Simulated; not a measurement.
The relaxed structure here is a generated cell of Ni: the first start was made by placing the elements on the sites of a structure type, and the end was not matched to a known phase here, so it may be hypothetical. Known forms of Ni include space group No. 225.

One stationary structure of Ni. All values below come from PBE (plane waves to 420 eV, PAW, scalar-relativistic).

```cif
data_Ni
_chemical_formula_sum 'Ni1'
_space_group_name_H-M_alt 'P 1'
_space_group_IT_number 1
_cell_length_a 2.32979
_cell_length_b 2.32979
_cell_length_c 2.32979
_cell_angle_alpha 90.000
_cell_angle_beta 90.000
_cell_angle_gamma 90.000
loop_
_space_group_symop_operation_xyz
  'x, y, z'
loop_
_atom_site_label
_atom_site_type_symbol
_atom_site_fract_x
_atom_site_fract_y
_atom_site_fract_z
_atom_site_occupancy
Ni1 Ni 0.50000 0.50000 0.50000 1
```

### Question
Find the space group and the Wyckoff positions (tolerance 0.01 Å).

### Answer
Space group Pm-3m (No. 221); a = 2.330 Å, b = 2.330 Å, c = 2.330 Å, α = 90.00°, β = 90.00°, γ = 90.00°

```csv
atom,site,symmetry,x,y,z
Ni,1b,m-3m,0.5000,0.5000,0.5000
```

This is the AFLOW prototype A_cP1_221_a (A_h).

### Question
Give the shortest distances between elements (the closest pairs, up to four, under 3.6 Å).

### Answer
Ni–Ni 2.33 Å.

```yaml
volume_per_atom: 12.65 Å³
band_gap: zero (metallic)
Density of states at the Fermi level: about 2.1 states/eV/atom (0.05 eV Fermi–Dirac broadening, 20×20×20 k-mesh)
magnetic_moment: net 0.57 μB/atom, ferromagnetic
```

Spin state reached: ferromagnetic (net 0.57 μB/atom), from parallel starting moments; other spin orders were not run from this start.

The run could not lower the symmetry of its start; a shaken copy of this end point relaxes with PBE to Fm-3m (No. 225), 0.71 eV/atom lower.
